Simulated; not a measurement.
**RaMg (NaTl-type structure)**

Method: PBEsol, scalar-relativistic; no spin polarisation; PAW, 600 eV, 6×6×6 k-mesh, Gaussian smearing of 0.05 eV. The datasets are the program's generated set soft_2.

```
CELL_PARAMETERS angstrom
0.00000 4.23977 4.23977
4.23977 0.00000 4.23977
4.23977 4.23977 0.00000
ATOMIC_POSITIONS crystal
Ra 0.75000 0.75000 0.75000
Ra 0.50000 0.50000 0.50000
Mg 0.00000 0.00000 0.00000
Mg 0.25000 0.25000 0.25000
```

The structure was built from a prototype; whether the compound forms in it isn't claimed.

Cell and atoms are those of this level's equilibrium.

The cell has space group Fd-3m (read at 0.01 Å). In it the stress is 0.01, 0.01, 0.01, 0.00, 0.00, 0.00 GPa and the largest force component 0.000 eV/Å. Each change below starts from this cell, without further relaxation. Stress is in GPa, positive in compression, in the order xx, yy, zz, yz, xz, xy; energies are counted from the cell above and are free energies with the smearing's entropy, which match forces and stress in a metal.

What happens when atom 3 (Mg) is moved by 0.12 Å along x?

The energy changes by 10.7 meV per cell, and the force on it along the shift is -0.178 eV/Å (−F/u = 1.48 eV/Å²). Stress: 0.03, 0.03, 0.03, -0.35, 0.00, 0.00.
| atom | Fx (eV/Å) | Fy | Fz |
| --- | --- | --- | --- |
| Ra1 | 0.128 | 0.000 | 0.000 |
| Ra2 | 0.009 | 0.000 | 0.000 |
| Mg3 | -0.178 | 0.000 | 0.000 |
| Mg4 | 0.041 | 0.000 | 0.000 |
In a harmonic crystal the energy would rise by −½F·u = ½ × 1.48 × 0.12² eV = 10.7 meV, which matches.

What stress follows from an engineering strain of -1 % in zz, atoms carried along?

0.18, 0.18, 0.25, 0.00, 0.00, 0.00 GPa; the energy changes by 1.3 meV per cell.
The change of the stress over the strain gives a clamped-atom stiffness of about 24 GPa for this component, a secant value that lies under the elastic constant in tension and over it in compression, by several per cent for each per cent of strain.
In a harmonic crystal the energy would rise by V(½Cε² − σ₀ε), with σ₀ the stress of the unstrained cell, = 1.3 meV, which matches.

No spin–orbit coupling, a notable omission for heavy elements.

Timing: 3 timed runs behind this (PBEsol single point; inputs of 4 atoms) needed 4.1 to 10 s of wall time each, on 4 threads (processor not recorded). The program was a development build.
